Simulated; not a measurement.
YN:
```
CELL_PARAMETERS angstrom
      0.00000     2.45300     2.45300
      2.45300     0.00000     2.45300
      2.45300     2.45300     0.00000
ATOMIC_POSITIONS crystal
  Y  0.50000 0.50000 0.50000
  N  0.00000 0.00000 0.00000
```

Cartesian axes are those of the cell as given.

Question: Give the high-frequency dielectric tensor and the Born effective charge tensors of the independent atoms from DFPT, DFT-PBE with PAW potentials.

Answer: 
ε∞:
```
12.7  0.00  0.00
0.00  12.7  0.00
0.00  0.00  12.7
```
Z* of atom 1 (Y), rows: field, columns: displacement, in e:
```
4.55  0.00  0.00
0.00  4.55  0.00
0.00  0.00  4.55
```
Z* of atom 2 (N), rows: field, columns: displacement, in e:
```
-4.55   0.00   0.00
 0.00  -4.55   0.00
 0.00   0.00  -4.55
```

Static charges for comparison (Bader): Y1 +1.89, N2 -1.89 e. Born charges measure polarisation by displacement and can exceed these by far.

Space group Fm-3m (rock salt). The cell was relaxed with PBE under the symmetry of its start; phonons on a q-mesh show no instability. The run is not spin-polarised. Scalar-relativistic: spin–orbit coupling is off unless named, which matters more the heavier the elements.

Potentials: the later of the program's two PAW sets.
